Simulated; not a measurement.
CdS (wurtzite, space group No. 186) at seven volumes, the unnamed program at the HSE06 level (PAW), shape and atoms relaxed at each. One row is withheld.

```json
[
 {"V (Å³/atom)": "23.211", "P (GPa)": "6.88", "gap on the k-mesh (eV)": "2.42"},
 {"V (Å³/atom)": "23.976", "P (GPa)": "4.20", "gap on the k-mesh (eV)": "2.34"},
 {"V (Å³/atom)": "24.741", "P (GPa)": "1.92", "gap on the k-mesh (eV)": "2.26"},
 {"V (Å³/atom)": "25.507", "P (GPa)": "-0.02", "gap on the k-mesh (eV)": "2.18"},
 {"V (Å³/atom)": "26.272", "P (GPa)": "?", "gap on the k-mesh (eV)": "?"},
 {"V (Å³/atom)": "27.037", "P (GPa)": "-3.04", "gap on the k-mesh (eV)": "2.02"},
 {"V (Å³/atom)": "27.802", "P (GPa)": "-4.23", "gap on the k-mesh (eV)": "1.94"}
]
```

Fit the shown pressures and predict the withheld one.

P = (3/2)B₀(x^(7/2) − x^(5/2))[1 + (3/4)(B′ − 4)(x − 1)] with x = (V₀/V)^(2/3). Least squares on the six rows gives V₀ = 25.501 Å³/atom, B₀ = 59.3 GPa, B′ = 4.45. At V = 26.272, x = 0.9803 and P = -1.65 GPa. The run itself gave -1.65 GPa.

Do the same for the gap.

A parabola in y = ln(V/V₀) gives E_g = 2.18 + (-2.7)y + (-1)y² eV; at y = 0.0298 that is 2.10 eV. The run gave 2.10 eV.

Space group P6_3mc (wurtzite). The HSE06 relaxation kept the symmetry of its start. Scalar-relativistic: spin–orbit coupling is off unless named, which matters more the heavier the elements.

Potentials: the later of the program's two PAW sets.
